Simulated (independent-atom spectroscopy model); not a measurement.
X-ray reflectivity of GaN / SrTiO₃

Simulated: specular X-ray reflectivity by Parratt recursion with Névot-Croce roughness and Henke factors; no beam divergence or background; θ is the grazing angle of incidence, not 2θ. Photon energy 17479.3 eV; layers from the top.

| layer | density (g/cm³) | thickness (nm) | roughness of its top (nm) |
| --- | --- | --- | --- |
| GaN | 5.31 | 11.1 | 0.35 |
| SrTiO₃ | 5.12 | substrate | 0.24 |

(θ (°), log₁₀ R): (0.090, -0.03), (0.130, -0.07), (0.170, -0.90), (0.210, -1.59), (0.250, -2.01), (0.290, -2.26), (0.330, -2.53), (0.370, -2.83), (0.410, -3.04), (0.450, -3.17), (0.490, -3.33), (0.530, -3.54), (0.570, -3.73), (0.610, -3.83), (0.650, -3.93), (0.690, -4.09), (0.730, -4.28), (0.770, -4.39), (0.810, -4.45), (0.850, -4.55), (0.890, -4.73), (0.930, -4.89), (0.970, -4.94), (1.010, -5.00), (1.050, -5.14), (1.090, -5.32), (1.130, -5.42), (1.170, -5.45), (1.210, -5.54), (1.250, -5.72), (1.290, -5.88), (1.330, -5.92), (1.370, -5.95), (1.410, -6.09), (1.450, -6.30), (1.490, -6.41), (1.530, -6.41), (1.570, -6.48), (1.610, -6.67), (1.650, -6.88)

The reflectivity stays below one half from 0.17° on. Away from its ends the grid shows no minima deeper than 0.02 in log₁₀ R, and log₁₀ R is -6.9 at 1.65°.
